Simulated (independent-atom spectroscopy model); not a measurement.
Ba₂NiMoO₆: neutron scattering length density

Material: Ba₂NiMoO₆, density 6.693 g/cm³ (from a cell in the Crystallography Open Database). Computed from tabulated neutron scattering lengths and cross sections; absorption goes as the wavelength, and magnetic scattering is left out.

Wavelength 2.36 Å.

```
Scattering length density                                : 4.76 × 10⁻⁶ Å⁻²
Critical q                                               : 0.0155 Å⁻¹
Absorption coefficient                                   : 0.0924 cm⁻¹
Incoherent coefficient                                   : 0.0425 cm⁻¹
N × coherent cross section (no crystal structure)        : 0.390 cm⁻¹
1/e length, absorption and incoherent                    : 74.2 mm
X-ray scattering length density at Cu Kα (rₑNΣf₁, Henke) : 48.7 × 10⁻⁶ Å⁻²
```
